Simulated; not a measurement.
In plane-wave PAW PBE, Co in the dhcp (α-La type) structure (P6_3/mmc) relaxes to a = 2.495 Å, c = 8.083 Å. Co on 2a has 12 nearest neighbours from 2.48 Å (cuboctahedral); Co on 2c has 12 nearest neighbours from 2.48 Å (anticuboctahedral).

Electronic character: metallic (no gap). The magnetic state found is ferromagnetic. The net moment is 1.64 μB per atom.

An equation-of-state fit gives a bulk modulus of 212 GPa.

The first step of the workflow began from a Materials Project structure, measured or hypothetical. Its sites differ from those of the usual phase in this space group: another stacking or structure type. Symmetry was held in the PBE relaxation; its stability against distortions is not shown here. Spin order of the final state: ferromagnetic, chosen from 5 collinear starts compared on coarse meshes (ties went to the first, and starts can fall back to one state), not a proven ground state. Axis ratios of metals converge slowly with the k-mesh, so a and c are less sure than the volume.

Potentials: the earlier of the program's two PAW sets.
